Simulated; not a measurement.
W2CS2:
```xyz
5
Lattice="3.0800 0.0000 0.0000 -1.5400 2.6674 0.0000 0.0000 0.0000 38.0000" Properties=species:S:1:pos:R:3 pbc="T T F"
S      0.0000     1.7782    16.0860
W      1.5400     0.8891    17.6746
C      0.0000     0.0000    19.0340
W      0.0000     1.7782    20.2956
S      0.0000     0.0000    21.9140
```
Free-standing layer in the xy plane with vacuum along z and no interaction between images.

Relaxed with r²SCAN+D4. Special points in fractions of this cell's reciprocal vectors: Γ (0.000, 0.000, 0.000); M (0.500, 0.000, 0.000); K (0.333, 0.333, 0.000).

Q: List the band energies nearest the Fermi level at these points for r²SCAN+D4 (plane waves, PAW).

A: In eV from the Fermi level; about four levels below and three above (degenerate sets whole), none deeper than 8.9 eV; points with the same levels are listed once.

```tsv
k	below	above
Γ	-2.00 -2.00 -1.78 -0.64 -0.64	1.31 1.48 1.48
M	-3.33 -2.79 -2.04 -0.46	2.14 2.42 2.76
K	-4.92 -4.71 -3.80 -0.83	0.67 0.68 1.37
```

Space group P3m1 (M2XT2 MXene (mixed sites)-type). The layer was typed in or built on a layer type; whether it exists free-standing was not checked. The r²SCAN+D4 relaxation kept the symmetry of its start; whether a distortion lowers the energy is not shown. The run is not spin-polarised. Spin–orbit coupling is left out wherever it is not named.

Potentials: the later of the program's two PAW sets.
